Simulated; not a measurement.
Relaxed-ion elastic tensor of Ti3AlC2 in space group P6_3/mmc (No. 194; Ti on 4f, Ti on 2a, Al on 2b, C on 4f) in GPa (Voigt order), PBEsol (plane waves, PAW); density 4.34 g/cm³, 12.42 Å³ per atom.

```csv
,1,2,3,4,5,6
1,372,81.4,74.8,0.0,0.0,0.0
2,81.4,372,74.8,0.0,0.0,0.0
3,74.8,74.8,310,0.0,0.0,0.0
4,0.0,0.0,0.0,129,0.0,0.0
5,0.0,0.0,0.0,0.0,129,0.0
6,0.0,0.0,0.0,0.0,0.0,145
```

### Question
Is the crystal mechanically stable?

### Answer
Yes: the smallest eigenvalue of C is 129 GPa.

### Question
Work out the Voigt, Reuss and Hill averages.

### Answer
K_V = 168, K_R = 167, K_H = 168; G_V = 135, G_R = 135, G_H = 135 GPa.

### Question
Give Young's modulus, Poisson's ratio, Pugh's ratio and the universal anisotropy index.

### Answer
E = 9KG/(3K + G) = 320 GPa; ν = 0.18; K/G = 1.24 (brittle by the Pugh limit of 1.75); A_U = 5G_V/G_R + K_V/K_R − 6 = 0.03.

### Question
Estimate the sound speeds and the Debye temperature.

### Answer
v_l = √((K + 4G/3)/ρ) = 8960 m/s, v_t = √(G/ρ) = 5580 m/s, mean 6150 m/s; Θ = (h/k)(3n/4πV)^(1/3) v_m = 791 K.

### Question
How much does each axis shrink under pressure?

### Answer
Linear compressibilities β_i = Σ_j S_ij (j = 1 to 3): x 1.8, y 1.8, z 2.3 per TPa.

The workflow started from a Materials Project entry (that database holds measured and hypothetical structures alike); the Crystallography Open Database files this formula in space group No. 194, but the cells were not matched. Its standing as an ambient phase is unchecked. The PBEsol relaxation kept the symmetry of its start; its stability against distortions is not shown here. No spin polarisation was allowed. As this level gives no gap, shear constants depend on the k-mesh and smearing (Fermi–Dirac, 0.1 eV here).

Potentials: the earlier of the program's two PAW sets. The files were generated under PBE; for other functionals the program regenerates the frozen cores, and for LDA and PBEsol the local potential too.
